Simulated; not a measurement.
**In-115 NMR of the central transition in Sr₃InN₃**

Cell: a computed structure from the Materials Project (it need not be an observed phase).

```cif
data_Sr3InN3
_symmetry_space_group_name_H-M 'P6_3/m'
_symmetry_Int_Tables_number 176
_cell_length_a 7.8489
_cell_length_b 7.8489
_cell_length_c 5.4810
_cell_angle_alpha 90.000
_cell_angle_beta 90.000
_cell_angle_gamma 120.000
loop_
_atom_site_label
_atom_site_type_symbol
_atom_site_symmetry_multiplicity
_atom_site_Wyckoff_symbol
_atom_site_fract_x
_atom_site_fract_y
_atom_site_fract_z
Sr Sr 6 h 0.9305 0.6513 0.2500
In In 2 c 0.6667 0.3333 0.7500
N N 6 h 0.9231 0.6197 0.7500
```

One atom of each set is listed.

The numbers come from a DFT calculation (PBE, plane waves and PAW, scalar-relativistic, 420 eV cutoff, Γ-centred 4×4×5 k-points, Fermi–Dirac smearing 0.02 eV).

In-115 has I = 9/2 and Q = 772.0 mb (Pyykkö 2018); at 35.2 T its Larmor frequency is ν₀ = 330.4 MHz (from the bare nuclear moment; shielding lowers the observed one by a per cent or two). Only the quadrupole interaction is simulated: positions count from each site's isotropic chemical shift, and shift anisotropy, dipolar and J coupling are left out.

Simulated pattern of one In site (static powder, Gaussian broadening 400 kHz):

(offset (kHz), height): (-4394.4, 9), (-4089.1, 78), (-3783.9, 100), (-3478.7, 67), (-3173.4, 53), (-2868.2, 46), (-2563.0, 41), (-2257.7, 39), (-1952.5, 37), (-1647.2, 35), (-1342.0, 34), (-1036.8, 34), (-731.5, 33), (-426.3, 33), (-121.1, 31), (184.2, 27), (489.4, 27), (794.6, 29), (1099.9, 32), (1405.1, 37), (1710.4, 47), (2015.6, 71), (2320.8, 55), (2626.1, 6)

Task: Which |C_Q| and η does the pattern imply?

Result: The pattern spans 6315 kHz before broadening and its centre of gravity is at -1213 kHz, which fixes P_Q; the places of the horns and steps fix η. That gives P_Q = 537 MHz, |C_Q| = 537 MHz and η = 0.00. The sign of C_Q can't be read from the pattern.

An axis of threefold or higher order runs through In, so V_zz lies along it and η is zero.

Without spin–orbit coupling (the program notes it for In) the gradients can shift by some per cent, and by up to a factor of two, as the program warns. With a gap of 0.3 eV on this mesh, the gradients can still move by some per cent as the k-mesh gets denser.

The run behind this (14 atoms in its input) took 30 s (wall time) on one thread of Intel Xeon Platinum 8488C (Sapphire Rapids). Launch command: `dft run input.yaml --threads 1 --pin off --max-ram 2560MiB --backend cpu --events-out ev --progress --plain --runs-dir out`. The host was shared, and the program was a development build.
